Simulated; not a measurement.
Data:

InP:
```yaml
crystal:
  lattice:
    - [7.20287, 0.00000, 0.00000]
    - [0.00000, 7.20287, 0.00000]
    - [0.00000, 0.00000, 4.18710]
  atoms:
    - { symbol: In, position: [0.32234, 0.67766, 0.00000] }
    - { symbol: In, position: [0.67766, 0.32234, 0.00000] }
    - { symbol: In, position: [0.82234, 0.82234, 0.50000] }
    - { symbol: In, position: [0.17766, 0.17766, 0.50000] }
    - { symbol: P, position: [0.31834, 0.31834, 0.00000] }
    - { symbol: P, position: [0.68166, 0.68166, 0.00000] }
    - { symbol: P, position: [0.18166, 0.81834, 0.50000] }
    - { symbol: P, position: [0.81834, 0.18166, 0.50000] }
```

This is the r²SCAN-relaxed structure.

Task: All from r²SCAN in a plane-wave PAW code, unless another level is named. Predict the Bader charges.

Result: In +0.98, P -0.98 e.

Space group P4_2/mnm. The start of the workflow was typed in or built on a structure type; neither database checked (COD, Materials Project) lists it. It is not the phase usual at ambient conditions (space group No. 216). The cell was relaxed with r²SCAN under the symmetry of its start; whether a distortion lowers the energy is not shown. The volume moved by 22 % from the start of the relaxation.

Potentials: the earlier of the program's two PAW sets. The files were generated under PBE; for other functionals the program regenerates the frozen cores, and for LDA and PBEsol the local potential too.
